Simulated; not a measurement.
Data:

CuI:
```cif
data_Cu2I2
_chemical_formula_sum 'Cu2 I2'
_space_group_name_H-M_alt 'P 1'
_space_group_IT_number 1
_cell_length_a 4.00728
_cell_length_b 4.00728
_cell_length_c 7.01428
_cell_angle_alpha 90.000
_cell_angle_beta 90.000
_cell_angle_gamma 120.000
loop_
_space_group_symop_operation_xyz
  'x, y, z'
loop_
_atom_site_label
_atom_site_type_symbol
_atom_site_fract_x
_atom_site_fract_y
_atom_site_fract_z
_atom_site_occupancy
Cu1 Cu 0.66667 0.33333 0.59419 1
Cu2 Cu 0.33333 0.66667 0.40581 1
I1 I 0.33333 0.66667 0.76744 1
I2 I 0.66667 0.33333 0.23256 1
```

This is the LDA-relaxed structure.

### Question
All from LDA (plane waves, PAW), unless another level is named. Give the electronic dielectric constant ε∞ (DFPT).

### Answer
6.56 (xx = yy), 6.07 (zz).

### Question
And the Born charges (a third of the trace)?

### Answer
Cu +0.88, I -0.88 e.

Space group P-3m1. The workflow started from a Materials Project entry (that database holds measured and hypothetical structures alike); the Crystallography Open Database copy checked does not list it. It is not the phase usual at ambient conditions (space group No. 216). The cell was relaxed with LDA under the symmetry of its start; phonons on a q-mesh show no instability. The run is not spin-polarised. A crystal of weakly bound layers computed without a dispersion correction: the cell and the soft elastic constants depend strongly on that. Scalar-relativistic: spin–orbit coupling is off unless named, which matters more the heavier the elements.

Potentials: the later of the program's two PAW sets.
